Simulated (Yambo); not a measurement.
Yambo run on AlPO₄ (space group C222_1, No. 20). The wavefunctions are norm-conserving LDA (Quantum ESPRESSO, 84 Ry, no spin-orbit coupling) ones on a 2×2×2 mesh (32 occupied bands); a = 4.9970 Å, b = 4.9970 Å, c = 6.9466 Å, α = 90.00°, β = 90.00°, γ = 90.20°.

Yambo input:

```
rim_cut
gw0
dyson
el_el_corr
HF_and_locXC
ppa
em1d
RandQpts= 1000000
RandGvec= 1 Ry
EXXRLvcs= 84 Ry
VXCRLvcs= 336 Ry
Chimod= "HARTREE"
% BndsRnXp
 1 | 164 |
%
NGsBlkXp= 7 Ry
% LongDrXp
 1.0 | 1.0 | 1.0 |
%
PPAPntXp= 27.2114 eV
% GbndRnge
 1 | 164 |
%
GTermKind= "BG"
DysSolver= "n"
ExtendOut
% QPkrange
 1 | 1 | 32 | 33 |
%
```

k points by index: 1 = Γ.

Table of the .qp output:

```
#    K-point    Band    Eo [eV]    E [eV]    E-Eo [eV]    Vxc [eV]    Vnlxc [eV]    Sc|Eo [eV]    Sc|E [eV]    dSc/dw|Eo [eV]    Re(Z)    Im(Z)
#
    1    32    0.000000    -1.748073    -1.748073    -19.81935    -25.72343    3.780728    4.156012    -5.841499    0.823267    -0.001027
    1    33    5.523214    6.978992    1.455778    -10.09082    -5.552881    -2.885693    -3.082158    -3.672132    0.881097    -0.740329E-3
```
(The two width columns are left out.) Convergence of these settings isn't established.

Geometry of the Materials Project entry, not relaxed at this level.
